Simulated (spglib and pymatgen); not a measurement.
Film: ScAs, Fm-3m (No. 225), a = b = c = 5.4822 Å, α = β = γ = 90.00°.

Substrate: CaF2, Fm-3m (No. 225), a = b = c = 5.5160 Å, α = β = γ = 90.00°; face (001).

Find a small coincidence cell for low-index faces of ScAs on CaF2 (001), and its misfit.

One answer among several that fit: lattice matching after Zur and McGill, cells up to 250 Å², about 3 % in length and 1 % in angle, strain as put on the film; geometry alone, chemistry at the interface ignored.

| film face | film meshes | substrate meshes | area (Å²) | side 1 (Å) | side 2 (Å) | angle (°) | strain 1 (%) | strain 2 (%) |
|---|---|---|---|---|---|---|---|---|
| (001) | 1 | 1 | 15.2 | 3.90 | 3.90 | 90.0 | +0.6 | +0.6 |
| (110) | 5 | 7 | 106.5 | 3.90 | 27.30 | 90.0 | +0.6 | -0.4 |
| (111) | 8 | 7 | 106.5 | 3.90 | 27.30 | 90.0 | +0.6 | +1.7 |
| (211) | 2 | 5 | 76.1 | 3.90 | 19.50 | 90.0 | +0.6 | +2.7 |

CaF2: Coordinates from mp-2741 of the Materials Project (computed, not measured).

The structure is the DFT-relaxed one (GGA, GGA+U or r2SCAN) of Materials Project entry mp-2052. Analysis: spglib and pymatgen, 0.01 Å.
